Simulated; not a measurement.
A starting guess for CoMo:

```xyz
2
Lattice="2.6356 0.0000 0.0000 0.0000 2.6356 0.0000 0.0000 0.0000 3.6528" Properties=species:S:1:pos:R:3 pbc="T T T"
Co     0.0000     0.0000     0.0000
Mo     1.3178     1.3178     1.8264
```

Spin-polarised; directions of the starting spins, atom by atom: ↑ 0.

Problem. What pressure does PBEsol (plane waves, PAW) find here?

Solution. -4.3 GPa.

Problem. Cell and atoms are relaxed under the start's symmetry. What changes?

Solution. The volume shrinks by 1.6 % and the energy changes by -3 meV/atom; space group P4/mmm. Structure at the end of this first relaxation, on a coarse k-mesh:
```xyz
2
Lattice="2.6155 0.0000 0.0000 0.0000 2.6155 0.0000 0.0000 0.0000 3.6514" Properties=species:S:1:pos:R:3 pbc="T T T"
Co     0.0000     0.0000     0.0000
Mo     1.3077     1.3077     1.8257
```

The start of the workflow was typed in or built on a structure type; neither database checked (COD, Materials Project) lists it. Whether it is the stable phase at ambient conditions was not checked. Symmetry was held in the PBEsol relaxation; its stability against distortions is not shown here. The workflow began spin-polarised and lost its moments.

Potentials: the later of the program's two PAW sets.
